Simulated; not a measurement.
Crystals of one structure type (wurtzite) and one family of elements, relaxed and computed with an electronic-structure code at the PBEsol level (PAW).

| crystal | V (Å³/atom) | K_Hill (GPa) |
|---|---|---|
| BN | 5.88 | 385 |
| GaN | 11.37 | 189 |
| BP | 11.54 | ? |
| BAs | 13.53 | 141 |
| AlP | 20.46 | 86.9 |
| AlAs | 22.84 | 72.2 |
| InP | 25.37 | 66.7 |

Q: Fit a straight line to ln K against ln V and predict the withheld value.

A: Least squares on the 6 shown rows: ln K = -1.22 × ln V + (8.140), with a scatter of 4 %. For BP this gives 173. The run itself gave 170, within the scatter.

Not the usual ambient phase: BN, wurtzite; BP, wurtzite; BAs, wurtzite; AlP, wurtzite; AlAs, wurtzite; InP, wurtzite. All cells were relaxed under the symmetry of their starts (and spin orders); stability against distortions was not tested throughout. Scalar-relativistic: spin–orbit coupling is off unless named, which matters more the heavier the elements.

Potentials: the later of the program's two PAW sets.
